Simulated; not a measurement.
GeTe:
```yaml
crystal:
  lattice:
    - [2.11358, 1.22028, 3.64621]
    - [-2.11358, 1.22028, 3.64621]
    - [0.00000, -2.44055, 3.64621]
  atoms:
    - { symbol: Ge, position: [0.00558, 0.00558, 0.00558] }
    - { symbol: Te, position: [0.47342, 0.47342, 0.47342] }
```

Relaxed with PBE. Special points in fractions of this cell's reciprocal vectors: Γ (0.000, 0.000, 0.000); T (0.500, 0.500, 0.500); H2 (0.759, 0.241, 0.500); H0 (0.500, -0.241, 0.241); L (0.500, 0.000, 0.000); S0 (0.371, -0.371, 0.000); S2 (0.629, 0.000, 0.371); F (0.500, 0.000, 0.500).

Q: List the band energies nearest the valence-band maximum at these points for DFT-PBE with PAW potentials.

A: In eV from the valence-band maximum; about four levels below and three above (degenerate sets whole), none deeper than 8.9 eV; points with the same levels are listed once.

```json
[
 {"k": "Γ", "below": "-4.96 -1.70 -1.58 -1.58", "above": "2.72 3.28 3.28"},
 {"k": "T", "below": "-8.45 -1.32 -1.32 -0.34", "above": "0.89 0.89 1.37"},
 {"k": "H2", "below": "-8.06 -4.53 -4.41 -0.63", "above": "1.31 5.23 5.25"},
 {"k": "L", "below": "-8.75 -1.75 -1.66 -0.21", "above": "0.56 0.79 1.16"},
 {"k": "S0", "below": "-8.12 -4.84 -2.91 -2.43", "above": "3.16 3.61 4.95"},
 {"k": "F", "below": "-7.41 -5.01 -3.30 -3.29", "above": "2.31 5.22 5.84"}
]
```

Space group R3m. Symmetry was held in the PBE relaxation. A rhombohedrally distorted rock-salt structure, with three shorter and three longer Ge–Te bonds per atom, computed without a dispersion correction. Scalar-relativistic: spin–orbit coupling is off unless named, which matters more the heavier the elements.

Potentials: the earlier of the program's two PAW sets.
